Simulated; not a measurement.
With the unnamed program at the r²SCAN level (PAW), K$_{3}$Sb in the cubic phase (Fm-3m; K on 4b, K on 8c, Sb on 4a) relaxes to a = 8.453 Å. K on 4b has 6 nearest neighbours from 4.23 Å (octahedral); K on 8c has 4 nearest neighbours from 3.66 Å (tetrahedral). Against the elements it lies at -541 meV/atom, with no fitted shifts.

The Kohn–Sham gap is 1.34 eV (direct). The valence maximum lies at Γ and the conduction minimum at Γ. HSE06 on the same cell gives 1.36 eV. Gap from r²SCAN with spin–orbit coupling: 1.20 eV. Electrons at the band edge weigh 0.16 mₑ (isotropic).

An equation-of-state fit gives a bulk modulus of 15.0 GPa. Bader charges are K +0.70 to +0.73, Sb -2.13 e.

The workflow started from a Materials Project entry (that database holds measured and hypothetical structures alike); the Crystallography Open Database files this formula in space group No. 225, but the cells were not matched. Its standing as an ambient phase is unchecked. The cell was relaxed with r²SCAN under the symmetry of its start; whether a distortion lowers the energy is not shown. The references are the lowest solids computed at this level, not always the standard phases. Scalar-relativistic: spin–orbit coupling is off unless named, which matters more the heavier the elements.

Potentials: the later of the program's two PAW sets.
